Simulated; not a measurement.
InSe:
Space group R3m, hexagonal axes (No. 160); a = b = 4.029 Å, c = 25.474 Å, α = β = 90.00°, γ = 120.00°

```csv
atom,site,symmetry,x,y,z
In,3a,3m,0.0000,0.0000,0.8892
In,3a,3m,0.0000,0.0000,0.9987
Se,3a,3m,0.0000,0.0000,0.3815
Se,3a,3m,0.0000,0.0000,0.1730
```
(The calculation used a cell of 4 atoms; values per cell refer to that cell.)

Relaxed at zero pressure with r²SCAN+D4 in a plane-wave PAW code.

Task: The volume is raised by 9 % and shape and atoms relax at that volume. What pressure results, and how do the axes share the change?

Result: -1.0 GPa; a 0.8 %, b 0.8 %, c 7.2 %; the energy rises by 10 meV/atom.

Task: The gap sampled on the k-mesh is 0.85 eV before. And after?

Result: 1.12 eV.

Task: Give the new structure.

Result: 
Space group R3m, hexagonal axes (No. 160); a = 4.062 Å, b = 4.062 Å, c = 27.317 Å, α = 90.00°, β = 90.00°, γ = 120.00°

```csv
atom,site,symmetry,x,y,z
In,3a,3m,0.0000,0.0000,0.8925
In,3a,3m,0.0000,0.0000,0.9953
Se,3a,3m,0.0000,0.0000,0.3745
Se,3a,3m,0.0000,0.0000,0.1800
```

The phase is kept; no other phase was compared at this pressure.

The workflow started from a Materials Project entry (that database holds measured and hypothetical structures alike); the Crystallography Open Database files this formula in space group No. 160, but the cells were not matched. This is the γ stacking of layered InSe; the β stacking (space group No. 194) is also known at ambient conditions. Symmetry was held in the r²SCAN+D4 relaxation; whether a distortion lowers the energy is not shown. Spin–orbit coupling is left out wherever it is not named.

Potentials: the later of the program's two PAW sets.
